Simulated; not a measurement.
SrO (rock salt), relaxed and computed with several functionals (plane waves, PAW). Much of their spread follows the volume that each gives.

```json
[
 {"functional": "PBE", "V (Å³/atom)": "17.53", "B₀ by P(V) fit (GPa)": "84.6"},
 {"functional": "LDA", "V (Å³/atom)": "16.24", "B₀ by P(V) fit (GPa)": "?"},
 {"functional": "r²SCAN", "V (Å³/atom)": "17.18", "B₀ by P(V) fit (GPa)": "93.6"},
 {"functional": "HSE06", "V (Å³/atom)": "17.11", "B₀ by P(V) fit (GPa)": "92.6"}
]
```

**Question.** Fit a straight line to ln B₀ against ln V and predict the withheld value.

**Answer.** Least squares on the 3 shown rows: ln B₀ = -4.14 × ln V + (16.297), with a scatter of 1.1 %. For LDA this gives 116. The run itself gave 104, a miss of 11.5 % of that, well beyond the scatter. But LDA's volume lies far outside the narrow range of the three fitted rows, which fix the slope poorly, so the scatter says little about the error of this extrapolation.

All cells were relaxed under the symmetry of their starts (and spin orders); stability against distortions was not tested throughout. Spin–orbit coupling is left out wherever it is not named.

Potentials: the earlier of the program's two PAW sets. The files were generated under PBE; for other functionals the program regenerates the frozen cores, and for LDA and PBEsol the local potential too.

The program is a plane-wave DFT code.
